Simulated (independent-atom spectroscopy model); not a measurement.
# X-ray reflectivity of Sn / Hf / AlN / Ir / Si

Simulated: specular X-ray reflectivity by Parratt recursion with Névot-Croce roughness and Henke factors; no beam divergence or background; θ is the grazing angle of incidence, not 2θ. Photon energy 8047.8 eV; layers from the top.

```
layer  density (g/cm³)  thickness (nm)  roughness of its top (nm)
   Sn             7.18            25.6                       0.89
   Hf            12.59            18.5                       0.61
  AlN             2.85            6.99                       0.12
   Ir            20.69            4.55                       0.87
   Si             2.33       substrate                       0.83
```

(θ (°), log₁₀ R): (0.070, -0.02), (0.090, -0.03), (0.110, -0.03), (0.130, -0.04), (0.150, -0.05), (0.170, -0.05), (0.190, -0.06), (0.210, -0.07), (0.230, -0.08), (0.250, -0.10), (0.270, -0.11), (0.290, -0.14), (0.310, -0.17), (0.330, -0.22), (0.350, -0.33), (0.370, -0.64), (0.390, -0.83), (0.410, -0.64), (0.430, -1.00), (0.450, -2.33), (0.470, -0.97), (0.490, -1.38), (0.510, -1.39), (0.530, -1.01), (0.550, -1.54), (0.570, -1.36), (0.590, -1.16), (0.610, -1.88), (0.630, -1.73), (0.650, -1.29), (0.670, -1.62), (0.690, -2.13), (0.710, -1.73), (0.730, -2.03), (0.750, -2.44), (0.770, -1.68), (0.790, -1.60), (0.810, -1.98), (0.830, -2.18), (0.850, -1.91), (0.870, -2.04), (0.890, -2.41), (0.910, -2.13), (0.930, -1.95), (0.950, -2.12), (0.970, -2.66), (0.990, -2.97), (1.010, -2.82), (1.030, -3.07), (1.050, -4.02), (1.070, -4.22), (1.090, -3.37), (1.110, -3.04), (1.130, -2.97), (1.150, -3.16), (1.170, -3.37), (1.190, -3.15), (1.210, -3.06), (1.230, -3.34), (1.250, -4.26)

The reflectivity stays below one half from 0.35° on. Away from its ends the grid shows 12 minima deeper than 0.02 in log₁₀ R, and log₁₀ R is -4.3 at 1.25°. Above the critical angle this step would barely resolve the fastest fringes.
